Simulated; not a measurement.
Zn₂NCl:
```yaml
crystal:
  lattice:
    - [6.11566, 0.00000, 0.00000]
    - [0.00000, 7.40334, 0.00000]
    - [0.00000, 0.00000, 5.94723]
  atoms:
    - { symbol: Zn, position: [0.38967, 0.33236, 0.86521] }
    - { symbol: Zn, position: [0.61033, 0.66764, 0.36521] }
    - { symbol: Zn, position: [0.11033, 0.83236, 0.36521] }
    - { symbol: Zn, position: [0.88967, 0.16764, 0.86521] }
    - { symbol: Zn, position: [0.48161, 0.97140, 0.67984] }
    - { symbol: Zn, position: [0.51839, 0.02860, 0.17984] }
    - { symbol: Zn, position: [0.01839, 0.47140, 0.17984] }
    - { symbol: Zn, position: [0.98161, 0.52860, 0.67984] }
    - { symbol: N, position: [0.58176, 0.12871, 0.90124] }
    - { symbol: N, position: [0.41824, 0.87129, 0.40124] }
    - { symbol: N, position: [0.91824, 0.62871, 0.40124] }
    - { symbol: N, position: [0.08176, 0.37129, 0.90124] }
    - { symbol: Cl, position: [0.41446, 0.38448, 0.40959] }
    - { symbol: Cl, position: [0.58554, 0.61552, 0.90959] }
    - { symbol: Cl, position: [0.08554, 0.88448, 0.90959] }
    - { symbol: Cl, position: [0.91446, 0.11552, 0.40959] }
```

Relaxed with r²SCAN.

Task: Give charges and volumes of the independent atoms from Bader basins, r²SCAN in a plane-wave PAW code.

Result: 

```csv
atom,Bader charge (e),Bader volume (Å³)
Zn1,+1.12,12.3
Zn5,+1.07,13.8
N9,-1.48,14.3
Cl13,-0.72,27.0
```

Space group Pna2_1. The first step of the workflow began from a Materials Project structure, measured or hypothetical; the Crystallography Open Database files this formula in space group No. 33, but the cells were not matched. Its standing as an ambient phase is unchecked. The r²SCAN relaxation kept the symmetry of its start; its stability against distortions is not shown here.

Potentials: the later of the program's two PAW sets.
